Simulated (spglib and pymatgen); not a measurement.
Space group Pnma (No. 62); a = 5.4695 Å, b = 4.3781 Å, c = 7.4130 Å, α = 90.00°, β = 90.00°, γ = 90.00°

```json
[
 {"atom": "Mg", "site": "4c", "symmetry": ".m.", "x": "0.0462", "y": "0.2500", "z": "0.1391"},
 {"atom": "B", "site": "4c", "symmetry": ".m.", "x": "0.2216", "y": "0.2500", "z": "0.8473"},
 {"atom": "B", "site": "4c", "symmetry": ".m.", "x": "0.0531", "y": "0.2500", "z": "0.6474"},
 {"atom": "B", "site": "8d", "symmetry": "1", "x": "0.1331", "y": "0.0580", "z": "0.4372"}
]
```

The cell is strained by +2 % along [010]; perpendicular directions and fractional coordinates are kept.

Task: Which space group has the crystal after this change?

Result: Orthorhombic, point group mmm (order 8, from 8), Pearson symbol oP20. (No energy is implied.) Sites in one of the equivalent settings:

Space group Pnma (No. 62); a = 5.469 Å, b = 4.466 Å, c = 7.413 Å, α = β = γ = 90.00°

| atom | site | symmetry | x | y | z |
|---|---|---|---|---|---|
| Mg | 4c | .m. | 0.0462 | 0.2500 | 0.1391 |
| B | 4c | .m. | 0.2216 | 0.2500 | 0.8473 |
| B | 4c | .m. | 0.0531 | 0.2500 | 0.6474 |
| B | 8d | 1 | 0.1331 | 0.0580 | 0.4372 |

Coordinates from mp-365 of the Materials Project (computed, not measured). (spglib and pymatgen; tolerance 0.01 Å.)
